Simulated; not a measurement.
## BeH₂O₂: a ladder of calculations

Cell of run 1: an entry of the Crystallography Open Database (COD) whose atoms were relaxed with PBE, the cell held.

Space group P2_12_12_1 (No. 19); a = 4.5300, b = 4.6210, c = 7.0480 Å.

```csv
site,Wyckoff,site symmetry,x,y,z
Be,4a,1,0.0424,0.6926,0.6260
H5,4a,1,0.2768,0.0911,0.5789
H9,4a,1,0.3537,0.4117,0.7850
O13,4a,1,0.1720,0.1135,0.0560
O17,4a,1,0.1566,0.3943,0.7260
```

One atom of each set is listed.

All runs are DFT with the program (plane waves and PAW, scalar-relativistic unless spin–orbit coupling is named, Γ-centred meshes, Fermi–Dirac smearing where given) in this cell.

Run 1: PBE, atoms relaxed; 420 eV, 5×5×3 k-points, smearing 0.02 eV.
Run 2: r2SCAN, at the relaxed atoms; 500 eV, 5×5×3 k-points, smearing 0.02 eV.
Run 3: PBE, gradients read without the response of the cores, at the relaxed atoms; 420 eV, 5×5×3 k-points, smearing 0.02 eV.

| run | H5 V_zz (η) | H9 V_zz (η) | O13 V_zz (η) | O17 V_zz (η) |
| --- | --- | --- | --- | --- |
| 1 | 3.38 (0.05) | 3.32 (0.05) | 9.96 (0.54) | 9.87 (0.50) |
| 2 | 3.29 (0.05) | 3.24 (0.05) | 10.40 (0.49) | 10.34 (0.46) |
| 3 | ? | ? | ? | ? |

V_zz in 10²¹ V/m²; 4 of the 5 sets of like atoms are followed.

Task: Estimate the row of run 3.

Result: H5: 3.38 (0.05); H9: 3.32 (0.05); O13: 10.23 (0.54); O17: 10.14 (0.50). It lies nearest to run 1, from whose tensors on these sites it differs by 0.27 at most (largest principal value of the difference, on O13). Taken one at a time, the functional (r2SCAN with its higher cutoff) moves the tensors on these sites by up to 0.48 (largest principal value of the change, on O17), the response of the cores by 0.27 (O13).

In run 2 the atoms aren't at the calculated equilibrium (largest force 0.45 eV/Å). 

Timing: 3 timed runs behind this (inputs of 20 atoms) needed 13 to 52 s of wall time each, on one thread of Intel Xeon Platinum 8488C (Sapphire Rapids). Launch command: `dft run input.yaml --threads 1 --pin off --max-ram 2560MiB --backend cpu --events-out ev --progress --plain --runs-dir out`. The hosts were shared with other jobs. The program was a development build.
